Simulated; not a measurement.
**InH$_{2}$C$_{2}$O$_{2}$: settings compared**

Input:

```yaml
crystal:
  lattice:
    - [2.818147, 0.0, 0.0]
    - [-1.409074, 2.440592, 0.0]
    - [0.0, 0.0, 29.955455]
  atoms:
    - { symbol: H, position: [0.66667, 0.33333, 0.38533] }
    - { symbol: O, position: [0.66667, 0.33333, 0.41826] }
    - { symbol: In, position: [0.0, 0.0, 0.45852] }
    - { symbol: O, position: [0.33333, 0.66667, 0.49822] }
    - { symbol: H, position: [0.33333, 0.66667, 0.53125] }
    - { symbol: C, position: [0.33333, 0.66667, 0.61751] }
    - { symbol: C, position: [0.66667, 0.33333, 0.6175] }
  symmetry: { tolerance: 0.0003 }
kpoints:
  mp_grid: { grid: [7, 7, 1], shift: [0, 0, 0] }
magnetization:
  spin_polarized: false
scf:
  occupations: { method: fermi_dirac }
hamiltonian:
  pseudopotentials: { kind: paw }
  xc: r2scan
basis:
  ecutwfc: 500
output:
  forces: true
  stress: true
  eigenvalues: true
  write_density: true
  write_potential: true
  elf: true
  volumetric_format: npy
```

Run with:

```bash
dft run input.yaml --threads 1 --pin off --max-ram 2560MiB --backend cpu --events-out ev --progress --plain --runs-dir out
```

Origin of the cell: a known structure type with other elements, at an estimated volume, so it need not be a known compound.

The smearing width isn't typed, so it takes its default of 0.1 eV.

Output of this run (shortened):

```
Warning: the atoms were moved onto the symmetric positions of the space group found under crystal.symmetry.tolerance 3.0e-4 (fractional; no operation is sought that the atoms, as they stand i […]
Pseudopotentials: kind: paw
Pseudopotential: H, paw, valence charge 1, recommended cutoff 500 eV (meta_gga), H.paw
Pseudopotential: O, paw, valence charge 6, recommended cutoff 500 eV (meta_gga), O.paw
Pseudopotential: In, paw, valence charge 13, recommended cutoff 500 eV (meta_gga), In.paw
Pseudopotential: C, paw, valence charge 4, recommended cutoff 500 eV (meta_gga), C.paw
Functional definition: r2SCAN
  exchange = r2scan_x(k0 = k0, k1 = k1, a1 = a1)
  correlation = r2scan_c
Crystal: 7 atoms, lattice volume = 206.032 Å³
Basis set: ecut = 500 eV, 5197 PW (Γ), exchange–correlation on 96×96×900 points (64 copies of the dense FFT grid, shifted against one another)
[… 15 lines left out …]
Initial density: superposition of atomic densities (neutral atoms: chi_scale 0, normalization atom), corrected by the library's trained network
Functional: x = r2scan, c = r2scan; τ floored in thin density (d = 2e-4 eV/Å³)
SCF iter   1: F=—  HF=-7278.075732 eV  Δρ=1.18e-2  dr2=4.89e0  dr2_τ=4.58e-1
SCF iter   2: F=—  HF=-7277.906654 eV  Δρ=6.96e-3  dr2=1.76e0  dr2_τ=3.29e-2  defer=11
SCF iter   3: F=—  HF=-7277.845732 eV  Δρ=1.52e-3  dr2=3.89e-2  dr2_τ=2.97e-4  defer=8
SCF iter   4: F=—  HF=-7277.846591 eV  Δρ=6.74e-4  dr2=2.80e-3  dr2_τ=9.12e-5  defer=8
SCF iter   5: F=—  HF=-7277.846650 eV  Δρ=3.29e-4  dr2=1.64e-3  dr2_τ=1.94e-5  defer=9
SCF iter   6: F=—  HF=-7277.846648 eV  Δρ=1.97e-4  dr2=1.24e-4  dr2_τ=9.11e-6  defer=9
SCF iter   7: F=—  HF=-7277.846655 eV  Δρ=3.88e-5  dr2=5.39e-6  dr2_τ=3.53e-7  defer=9
SCF iter   8: F=—  HF=-7277.846628 eV  Δρ=1.46e-5  dr2=8.60e-7  dr2_τ=5.52e-8  defer=8
SCF iter   9: F=-7277.846628 eV  HF=-7277.846628 eV  Δρ=4.06e-6  dr2=7.28e-8  dr2_τ=3.96e-9
WARN: The output density's exchange-correlation potential varies sharply where the density is thin. Do not read a vacuum level from v_tot or v_xc, or from such a field of the output density. […]
SCF 1 converged in 9 iterations: F = -7277.846628 eV  dr2 = 7.28e-8
SCF converged after 9 iterations
Free energy (F): -7277.846628 eV
Harris-Foulkes:  -7277.846628 eV  (|F-HF|=1.87e-8)
Internal energy: -7277.800740 eV  (E = F + TS)
E sigma→0 (E₀):  -7277.823684 eV
Entropy (-TS):   -0.045888 eV (-6.555 meV/atom)
Fermi energy:    0.766406 eV
--- Per-component energies (eV) ---
  E_band       = -468.438463
  E_kinetic    = 808.654704
  E_local      = -47943.546670  (includes V_loc(G=0)·N_el)
  E_nonlocal   = 524.247340
  E_hartree    = 23497.403477
  E_xc         = -458.138269
  E_vxc        = -471.598399  (∫ρ·V_xc dr)
  E_paw        = -4713.806379  (= ΣΔE_a)
  E_vpaw       = -410.642498  (= ΣTr[D̂ρ^β])
  E_aug_tail   = 0.001323  (compensation charges beyond the density's cutoff)
  E_vtau       = 29.593406  (kinetic-family band-sum trace: ∫τ·v_τ [+ j·A + Jᵃ·Aᵃ] dr)
  E_ewald      = 21006.531618
  E_core_change = 0.852117  (= ΣΔE_core)
  E_smearing   = -0.045888  (= −TS)
  Σ components = -7277.846628   (vs F -7277.846628, Δ=0.00e0)
--- Forces (eV/Å), atoms counted from 1 ---
  atom   1  H     -0.000000    -0.000000    -1.393590
  atom   2  O      0.000000    -0.000000    -3.442994
  atom   3  In    -0.000000    -0.000000    -0.380616
  atom   4  O      0.000000     0.000000     4.743747
  atom   5  H      0.000000     0.000000     0.842374
  atom   6  C      0.000000     0.000000    -0.278032
  atom   7  C     -0.000000    -0.000000    -0.090840
  max |Σ_I F_I| component: 4.80e-5 eV/Å
--- Stress (GPa, compression-positive) ---
        7.007088      -0.000000       0.000000
       -0.000000       7.007088       0.000000
        0.000000       0.000000      10.050558
  P = ⅓ Tr σ = 8.0216 GPa (80.216 kbar)
```

The same input was run again with these changes:

1. `scf.n_extra_bands` default → 32; `magnetization` { spin_polarized: false } → { spin_polarized: true } (starts: small); `hamiltonian.xc` r2scan → lda; typed moments: H1 0.2, O2 0.2, In3 0.2, O4 0.2, H5 0.2, C6 0.2, C7 0.2
2. `scf.mixing.algorithm` default → msr1; `scf.mixing.beta` default → 0.5; `scf.lower_state_search` default → light
3. `basis.ecutrho_ratio` default → 12
4. `basis.ecutrho_ratio` default → 2; `scf.max_iter` default → 75

```json
{"run": "base", "end": "converged", "SCF iterations": "9", "P (GPa)": "8.02", "max force component (eV/Å)": "4.744", "moment (μB)": "–", "ΔE(σ→0) (meV/atom)": "0"}
{"run": "1", "end": "converged", "SCF iterations": "19", "P (GPa)": "6.49", "max force component (eV/Å)": "3.607", "moment (μB)": "0.00", "ΔE(σ→0) (meV/atom)": "–"}
{"run": "2", "end": "converged", "SCF iterations": "9", "P (GPa)": "8.02", "max force component (eV/Å)": "4.744", "moment (μB)": "–", "ΔE(σ→0) (meV/atom)": "0.00"}
{"run": "3", "end": "converged", "SCF iterations": "9", "P (GPa)": "8.02", "max force component (eV/Å)": "4.744", "moment (μB)": "–", "ΔE(σ→0) (meV/atom)": "-0.02"}
{"run": "4", "end": "converged", "SCF iterations": "10", "P (GPa)": "8.09", "max force component (eV/Å)": "4.735", "moment (μB)": "–", "ΔE(σ→0) (meV/atom)": "-1.72"}
```

Energies are compared only where functional, datasets, charge and starting cell are the same.

Caveats of the base run: no moments, though an odd count or open d shells may carry them; the exchange-correlation potential is rough where the density is thin; the k mesh is coarse if the cell is a metal.

Run 1: a starting moment was lost.
Run 4: the cutoff lies below the datasets' advice.

The base run took 9.7 s on 1 thread of Intel(R) Xeon(R) 6975P-C (Granite Rapids), on a shared host, peak memory 0.93 GiB, from the program's own first density.
